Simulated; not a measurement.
Input:

Ga:
```
Ga
1.0
    2.73345     0.00000     0.00000
    0.00000     3.34690     0.00000
   -1.35609     0.00000     3.97098
Ga
2
Direct
  0.36477   0.75000   0.23280
  0.63523   0.25000   0.76720
```

This is the r²SCAN-relaxed structure.

**Question.** All from DFT-r²SCAN with PAW potentials, unless another level is named. Predict the density of states at the Fermi level.

**Answer.** 0.31 states/eV per atom (mean over ±0.08 eV).

Space group P2_1/m. The first step of the workflow began from a Materials Project structure, measured or hypothetical; the Crystallography Open Database files this formula in space group No. 63, but the cells were not matched. It is not the phase usual at ambient conditions (space group No. 64). The cell lies within 0.08 Å of space group Cmcm, so the lower symmetry may be a remainder of the relaxation. The cell was relaxed with r²SCAN under the symmetry of its start; of distortions, only those at the zone centre were tested. Scalar-relativistic: spin–orbit coupling is off unless named, which matters more the heavier the elements.

Potentials: the earlier of the program's two PAW sets. The files were generated under PBE; for other functionals the program regenerates the frozen cores, and for LDA and PBEsol the local potential too.
